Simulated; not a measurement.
## Data sheet: ScAg (DFT)

ScAg:
Space group Pm-3m (No. 221); a = b = c = 3.382 Å, α = β = γ = 90.00°

```tsv
atom	site	symmetry	x	y	z
Sc	1b	m-3m	0.5000	0.5000	0.5000
Ag	1a	m-3m	0.0000	0.0000	0.0000
```

Space group Pm-3m (No. 221), CsCl type; conventional cell a = 3.3820 Å, b = 3.3820 Å, c = 3.3820 Å, α = 90.00°, β = 90.00°, γ = 90.00°.

Method: DFT-PBEsol with PAW potentials. The cell and atoms are relaxed at this level. Other levels are named where they apply.

### Cell and energy

```yaml
volume_per_atom: 19.34 Å³
density: 6.56 g/cm³
Formation energy from the elements (no fitted shifts): -0.31 eV/atom
```

### Electronic structure

```yaml
electronic_character: metallic (no gap)
Density of states at the Fermi level: 0.72 states/eV per atom (mean over ±0.08 eV)
Gap with spin–orbit coupling: none (metallic)
```

### Mechanics

```yaml
Bulk modulus (Birch–Murnaghan fit): 92.4 GPa
Pressure derivative B′: 4.5
Elastic constants (relaxed ions, GPa): C11 = 116, C12 = 79.9, C44 = 48.3
mechanical_stability: stable (all eigenvalues of C positive)
hill_bulk_and_shear_moduli: 91.9 and 32.5 GPa
Young's modulus: 87.2 GPa
Poisson's ratio: 0.34
debye_temperature_from_the_elastic_constants: 277 K
```

### Phonons

```yaml
highest_zone_centre_frequency: 169 cm^-1
zone_centre_stability: no imaginary mode at Γ
```

The cell is a constructed one: a structure type filled with these elements; the Crystallography Open Database files this formula in space group No. 221, but the cells were not matched. Its standing as an ambient phase is unchecked. Symmetry was held in the PBEsol relaxation. No spin polarisation was allowed. As this level gives no gap, shear constants depend on the k-mesh and smearing (Fermi–Dirac, 0.1 eV here). As this level gives no gap, phonon frequencies hold no LO–TO term and depend on the k-mesh and smearing (Fermi–Dirac, 0.1 eV here). The references are the lowest solids computed at this level, not always the standard phases. Scalar-relativistic: spin–orbit coupling is off unless named, which matters more the heavier the elements.

Potentials: the earlier of the program's two PAW sets. The files were generated under PBE; for other functionals the program regenerates the frozen cores, and for LDA and PBEsol the local potential too.
